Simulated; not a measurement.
ZrP₄Si₂:
```
CELL_PARAMETERS angstrom
      3.60317     0.00000     0.00000
     -1.80158     3.12044     0.00000
      0.00000     0.00000    45.00000
ATOMIC_POSITIONS crystal
  P  0.33333 0.66667 0.39540
  Si 0.66667 0.33333 0.41633
  P  0.66667 0.33333 0.46534
  Zr 0.00000 0.00000 0.50000
  P  0.33333 0.66667 0.53466
  Si 0.33333 0.66667 0.58367
  P  0.66667 0.33333 0.60460
```
The layer is periodic in x and y and isolated along z.

In-plane strain on the r²SCAN+D4-relaxed layer, atoms relaxed; r²SCAN+D4 (plane waves, PAW). Strained cells keep their symmetry and size, so buckling under compression is not allowed; words on stability below refer to the unstrained layer.

```tsv
strain x / y (%)	ΔE (meV/atom)	tension xx (N/m)	tension yy (N/m)	thickness (Å)	work function (eV)
-4 / -4	37.7	-9.92	-9.92	9.66	5.04
-2 / -2	9.4	-4.75	-4.75	9.53	5.14
-1 / 0	…	…	…	…	…
0 / 0	0.0	-0.01	-0.01	9.41	5.23
1 / 0	0.9	1.83	0.45	9.39	5.24
2 / 2	9.0	4.31	4.31	9.31	5.29
4 / 4	…	…	…	…	…
```

Question: Some entries are withheld; supply them.

Answer: 
- 4 / 4, ΔE (meV/atom): 34.5
- 4 / 4, tension xx (N/m): 7.97
- 4 / 4, tension yy (N/m): 7.97
- 4 / 4, thickness (Å): 9.21
- 4 / 4, work function (eV): 5.36
- -1 / 0, ΔE (meV/atom): 0.9
- -1 / 0, tension xx (N/m): -1.81
- -1 / 0, tension yy (N/m): -0.50
- -1 / 0, thickness (Å): 9.44
- -1 / 0, work function (eV): 5.21

Space group P-3m1 (MA2Z4 (octahedral core, outer Z over the far inner Z)-type). The layer was typed in or built on a layer type; whether it exists free-standing was not checked. Symmetry was held in the r²SCAN+D4 relaxation; its stability against distortions is not shown here. The run is not spin-polarised.

Potentials: the later of the program's two PAW sets.
